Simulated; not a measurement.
Na2Se (anti-fluorite, Fm-3m) is relaxed with PBE in a plane-wave PAW code. What lattice parameters of the conventional cell result?

a = 6.849 Å.

Is it a metal or does it have a gap at this level?

A gap of 2.01 eV, direct.

The workflow started from an entry of the Crystallography Open Database (COD). Its standing as an ambient phase is unchecked. Symmetry was held in the PBE relaxation; whether a distortion lowers the energy is not shown. Scalar-relativistic: spin–orbit coupling is off unless named, which matters more the heavier the elements.

Potentials: the later of the program's two PAW sets.
